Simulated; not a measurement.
**SiMo3 under strain: Electric field gradients**

The cell is a structure deposited in the COD, relaxed with PBE at fixed cell and then changed (z compressed by 1 %, ions relaxed).

```xyz
8
Lattice="4.8930 0.0000 0.0000 0.0000 4.8930 0.0000 0.0000 0.0000 4.8441" Properties=species:S:1:pos:R:3 pbc="T T T"
Si    0.0000    0.0000    0.0000
Si    2.4465    2.4465    2.4220
Mo    1.2232    0.0000    2.4220
Mo    2.4465    3.6697    0.0000
Mo    3.6697    0.0000    2.4220
Mo    2.4465    1.2232    0.0000
Mo    0.0000    2.4465    3.6331
Mo    0.0000    2.4465    1.2110
```

Sites (sets of like atoms) are named by element and the number of their first atom in this list.

The numbers come from a DFT calculation (PBE, plane waves and PAW, scalar-relativistic, 420 eV cutoff, Γ-centred 10×10×10 k-points, Fermi–Dirac smearing 0.05 eV).

V_zz is the principal component of the electric field gradient with the largest magnitude, η = (V_xx − V_yy)/V_zz and C_Q = eQV_zz/h. ν_Q = 3|C_Q|/[2I(2I − 1)].

⁹⁵Mo: I = 5/2, Q = -22.00 mb. Q values from Pyykkö, Mol. Phys. 116, 1328 (2018).

**Question.** Which values are expected at the nuclei?

**Answer.** 

```json
{"site": "Mo3", "atoms (order as listed)": "3, 4, 5, 6", "first shell": "10 Mo at 2.45–2.99 Å, 4 Si at 2.71–2.74 Å", "C_Q (MHz)": "-2.19", "η": "0.22", "ν_Q (MHz)": "0.328"}
{"site": "Mo7", "atoms (order as listed)": "7, 8", "first shell": "10 Mo at 2.42–2.99 Å, 4 Si at 2.73 Å", "C_Q (MHz)": "-2.48", "η": "0.00", "ν_Q (MHz)": "0.373"}
```

An axis of threefold or higher order runs through Mo7, so V_zz lies along it and η is zero.

Si has no stable isotope with a ground-state quadrupole moment in the table, so these sites are left out.

With no gap above 0.1 eV, as in a metal, the gradients can converge slowly in k. Without spin–orbit coupling (the program notes it for Mo) the gradients can shift by some per cent, and by up to a factor of two, as the program warns.

The relaxation (2 steps) took 59 s of wall time (58 s of CPU time) and 0.95 GiB at its peak, on 1 thread of Intel Xeon 6975P-C (Granite Rapids) (x86_64; 16 cores open to the job, memory cap 3.0 GiB, no GPU), a shared host with a load of 0.5 a core.
